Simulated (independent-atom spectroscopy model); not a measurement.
# Angle-resolved photoemission from 0.75 nm C on Si

Model calculation of the angle-resolved photoelectron peak ratio of a uniform film on a substrate, with effective attenuation lengths from TPP-2M inelastic mean free paths (nominal band gaps) corrected for elastic scattering by the single-scattering albedo, Dirac-Hartree-Slater cross sections, magic-angle geometry in the dipole approximation. Angles are from the surface normal. Film C (2.04 g/cm³) on Si (2.33 g/cm³), photon energy 1486.7 eV, peaks C 1s (film) and Si 2s (substrate).

Attenuation lengths: 2.89 nm for the film peak in the film, 3.16 nm for the substrate peak in the film and 2.75 nm in the substrate.

The ratio is R = R∞·[1 − exp(−d/(L_f cos θ))]/exp(−d/(L_s cos θ)), with L_f and L_s the first two lengths and R∞ = 2.233 the ratio of the bulk signals, which holds the third.

```tsv
emission angle (°)	film/substrate ratio
0	0.647
10	0.658
20	0.693
30	0.760
40	0.874
45	0.959
50	1.07
55	1.23
```
